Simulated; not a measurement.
# How far is this TlF3 from the hull?

Computed with DFT PBE, scalar-relativistic, plane waves, PAW. All cells share a 420 eV cutoff and Γ-centred k meshes spaced at most about 0.3 Å⁻¹ (about 0.25 or finer for metals, 2π included). No spin polarisation.

Energies over the elements count from the elements' standard structures at the same level (F₂ as a molecule), with no fitted energy shifts.

These are static total energies at zero pressure. Weakly bound directions are ill-defined at this level, which has no dispersion term (Pnma), and this can change margins and order among such cells. These runs have no spin–orbit coupling, which can matter for Tl.

The competitors are the elements and 3 reference phases of this chemical system (from databases or known types: Tl3F, TlF, TlF3), relaxed at the same level; other known phases may be missing.

The candidate was reached from: CdIn3 type (Fm-3m).

```yaml
crystal:
  lattice:
    - [0.00000, 2.83173, 2.83173]
    - [2.83173, 0.00000, 2.83173]
    - [2.83173, 2.83173, 0.00000]
  atoms:
    - { symbol: Tl, position: [0.00000, 0.00000, 0.00000] }
    - { symbol: F, position: [0.25000, 0.25000, 0.25000] }
    - { symbol: F, position: [0.75000, 0.75000, 0.75000] }
    - { symbol: F, position: [0.50000, 0.50000, 0.50000] }
```

Q: Where does it stand against these competitors?

A: Not the lowest form: another structure of the same formula lies lower. Its formation energy is -1.360 eV/atom. The lowest competing phase at this composition is this:

| phase | space group | source | share of atoms | ΔE_f (eV/atom) |
| --- | --- | --- | --- | --- |
| TlF3 | Pnma (No. 62) | Materials Project | 1.0000 | -1.739 |

The candidate lies 0.38 eV/atom above this phase. The candidate matches no cell in the subsets of the Crystallography Open Database and the Materials Project at hand. A phase this far over the hull is unlikely to be made. Shaken at random and relaxed again it fell by 0.37 eV/atom, so it probably isn't a firm minimum. It has the BiF3 (D0_3) type.
